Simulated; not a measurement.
C:
```xyz
6
Lattice="1.2516 0.7226 6.2128 -1.2516 0.7226 6.2128 0.0000 -1.4452 6.2128" Properties=species:S:1:pos:R:3 pbc="T T T"
C      0.0000     0.0000    13.7117
C      0.0000     0.0000    15.2713
C      0.0000     0.0000     3.3671
C      0.0000     0.0000     4.9267
C      0.0000     0.0000    17.8704
C      0.0000     0.0000     0.7681
```

Relaxed with PBEsol. Independent-particle spectrum: no excitons, no local fields, no scissors shift; 0.1 eV broadening; ε₁ of the summed bands alone.

**Question.** Tabulate the dielectric function from DFT-PBEsol with PAW potentials.

**Answer.** 

```tsv
E (eV)	ε₁ xx	ε₂ xx	ε₁ zz	ε₂ zz
0.0	5.71	0.00	5.93	0.00
0.4	5.72	0.00	5.94	0.00
0.8	5.74	0.00	5.96	0.00
1.2	5.78	0.00	6.00	0.00
1.6	5.82	0.00	6.06	0.00
2.0	5.89	0.00	6.14	0.00
2.4	5.97	0.00	6.23	0.00
2.8	6.07	0.00	6.36	0.00
3.2	6.20	0.00	6.51	0.00
3.6	6.35	0.00	6.70	0.00
4.0	6.53	0.00	6.94	0.00
4.4	6.76	0.00	7.25	0.00
4.8	7.06	0.00	7.68	0.00
5.2	7.51	0.04	8.45	0.19
5.6	8.03	0.40	9.07	0.59
6.0	8.27	0.69	9.60	1.75
6.4	8.62	0.89	9.55	2.53
6.8	9.19	1.07	9.51	3.16
7.2	10.01	1.89	9.46	3.74
7.6	10.39	2.53	9.45	4.26
8.0	10.79	3.48	9.46	4.67
8.4	11.23	4.29	9.63	5.28
8.8	11.96	5.61	10.15	5.95
9.2	12.34	7.40	11.02	7.46
9.6	12.47	9.57	11.04	9.54
10.0	11.59	12.63	10.49	12.14
10.4	9.52	15.97	6.07	15.01
10.8	6.58	18.36	3.83	13.97
11.2	-1.03	16.45	3.29	14.36
11.6	-3.49	14.58	-0.90	15.58
12.0	-3.91	11.09	-3.21	13.01
```

**Question.** From ε at 7.1 eV (xx: 9.93 + 1.60i), find n, k, the normal reflectivity and the absorption coefficient.

**Answer.** n = 3.16, k = 0.253, R = 27 %, α = 2kE/ħc = 180000 cm⁻¹.

With all bands, ε∞ without local fields is 5.91 (xx = yy), 6.15 (zz). DFPT, with local fields, gives 5.74 (xx = yy), 6.00 (zz).

Space group R-3m. The start of the workflow was typed in or built on a structure type; the Crystallography Open Database files this formula in space group No. 166, but the cells were not matched. It is not the phase usual at ambient conditions (space group No. 194, 227). The PBEsol relaxation kept the symmetry of its start; of distortions, only those at the zone centre were tested.

Potentials: the later of the program's two PAW sets.
